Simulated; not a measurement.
The lowest calculated structure of Si$_{3}$N$_{4}$ and denser ones, each relaxed at zero pressure. Method: r2SCAN (plane waves to 500 eV, PAW, scalar-relativistic).

```csv
structure,E − E(first row) (eV/atom),V (Å³/atom)
"P6₃/m, hP14",0,10.40
"Fd-3m, cF56",0.161,8.25
"I-43d, cI28",0.100,9.55
```

Problem. Estimate from H = E + PV, with the volumes held at these values, the pressure at which each denser structure becomes favourable over the first row. Which of these comes first?

Solution. The enthalpies cross at P = ΔE / (−ΔV); 1 eV/Å³ is 160.2 GPa.
- Fd-3m, cF56: 0.161 / (10.40 − 8.25) × 160.2 ≈ 12 GPa
- I-43d, cI28: 0.100 / (10.40 − 9.55) × 160.2 ≈ 19 GPa

First among these: Fd-3m, cF56, near 12 GPa. This leaves out the compression of both phases, so the common tangent of the full E(V) curves can lie elsewhere, the more so the higher the pressure.

Each run could gain symmetry but not lose that of its start, so entries can be saddle points. P6₃/m, hP14 is β-Si₃N₄, and Fd-3m, cF56 is the spinel type of γ-Si₃N₄, which is made at high pressure; I-43d, cI28 is a generated cell that was not matched to a known phase here. Static energies at zero pressure. The runs use different k-meshes, so differences are rounded accordingly. No spin polarisation in the result. Gaps of cells over 8 atoms come from the SCF mesh and high-symmetry points alone.
